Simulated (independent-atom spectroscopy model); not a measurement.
Simulated: angle-resolved photoelectron peak ratio of a uniform film on a substrate, with effective attenuation lengths from TPP-2M inelastic mean free paths (nominal band gaps) corrected for elastic scattering by the single-scattering albedo, Dirac-Hartree-Slater cross sections, magic-angle geometry in the dipole approximation. Angles are from the surface normal. Film Ti (4.11 g/cm³) on Si (2.33 g/cm³), photon energy 1486.7 eV, peaks Ti 2p3/2 (film) and Si 2s (substrate).

Attenuation lengths: 1.90 nm for the film peak in the film, 2.38 nm for the substrate peak in the film and 2.75 nm in the substrate.

Q: The model is R = R∞·[1 − exp(−d/(L_f cos θ))]/exp(−d/(L_s cos θ)), with L_f and L_s the lengths of the film and substrate peaks in the film, and R∞ = 3.809 the ratio of the two bulk signals. How thick is the film?

```
emission angle (°)  film/substrate ratio
                 0                  5.75
                10                  5.88
                20                  6.28
                30                  7.08
                40                  8.53
                45                  9.69
                50                  11.4
                55                  13.9
```

A: d = 2.0 nm. At normal emission 1 − exp(−d/L_f) = 0.651 and exp(−d/L_s) = 0.431, which gives R ≈ 5.75.
